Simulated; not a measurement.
Question: Band gap from PBE minus that from r²SCAN (eV), each on its own relaxed cell (plane waves, PAW; no spin–orbit coupling, no Hubbard U), over 126 phases of the class «crystals with elements from indium on»: what sign and size do you expect?

Answer: Mean -0.34 eV, median -0.33 eV, mean absolute 0.36 eV; eight in ten lie between -0.65 and -0.09 eV, and 4 % are above zero.

Some cases that may be named, with their rank among the 126 from the lowest: SnO2, rutile -1.09 eV (rank 1); NaI, rock salt -0.87 eV (rank 5); BaS, rock salt -0.34 eV (rank 61); Ca6Sb2PN, Fm-3m (Ca on 24e, Sb on 8c, P on 4a, N on 4b) -0.34 eV (rank 62); WS2, P6_3/mmc (W on 2c, S on 4f) 0.26 eV (rank 125); PtSe2, CdI2 type 0.26 eV (rank 126). The last two are layered: without a dispersion correction PBE leaves their layers much farther apart than r²SCAN does, which widens the gap, so their positive sign reflects the spacing and not the functionals at one structure.

The phases are those computed here (of each formula those with measured values and the lowest at some level), not a balanced benchmark, and neither functional is the truth. Pairs that end in unlike spin orders or unlike minima (c/a over 6 % apart, 30 % for weakly bound crystals), magnets with 4f shells, solids of gases and phases set aside for tests are left out.

2 of the phases carry moments, in the orders computed and without U. 1 hold 4f electrons in the valence, where a lower state may exist. 28 are weakly bound layers, chains or molecules. 10 relaxed far from the usual cell at some level.

Typed or built starts, not in the databases checked: Ca6Sb2PN, Fm-3m (Ca on 24e, Sb on 8c, P on 4a, N on 4b). Relaxed far from the usual cell of the phase: WS2, P6_3/mmc (W on 2c, S on 4f) with PBE; PtSe2, CdI2 type with PBE and, less so, with r²SCAN. Weakly bound layers, chains or molecules computed without a dispersion correction, so cells and soft constants are ill determined: WS2, P6_3/mmc (W on 2c, S on 4f) with PBE; WS2, P6_3/mmc (W on 2c, S on 4f) with r²SCAN; PtSe2, CdI2 type with PBE; PtSe2, CdI2 type with r²SCAN. All cells were relaxed under the symmetry of their starts (and spin orders); stability against distortions was not tested throughout. Named crystals with no word on spin ran without spin polarisation. Spin–orbit coupling is left out wherever it is not named.

Potentials: the later of the program's two PAW sets.

The program is a plane-wave DFT code.
